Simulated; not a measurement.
A: Nb₃Au (A15, Cr3Si type), a = b = c = 5.236 Å, α = β = γ = 90.00°
B: Mg2Sn (antifluorite type, space group Fm-3m), a = b = c = 6.816 Å, α = β = γ = 90.00°
C: Ir (fcc, Cu type), a = b = c = 3.871 Å, α = β = γ = 90.00°
D: Rh (fcc, Cu type), a = b = c = 3.8301 Å, α = β = γ = 90.00°

Scan: energy against volume (even scaling of the relaxed cell, symmetry kept). All come from one method, each on a k mesh of its own. All were relaxed with their symmetry unable to fall. At this level the bands of Mg2Sn touch or barely overlap; measurements give the solid a gap. Ir is run without spin polarisation. Nb3Au is run without spin polarisation. Rh is run without spin polarisation. Spin-orbit coupling is left out.

Problem. Put the candidates in order of bulk modulus (fitted), lowest first, for PBE (plane waves to 420 eV, PAW, scalar-relativistic).

Solution. B (40.5 GPa), A (182 GPa), D (256 GPa), C (346 GPa)

(Under strain, the slope of the energy per volume gives the stress and its curvature an elastic modulus.)
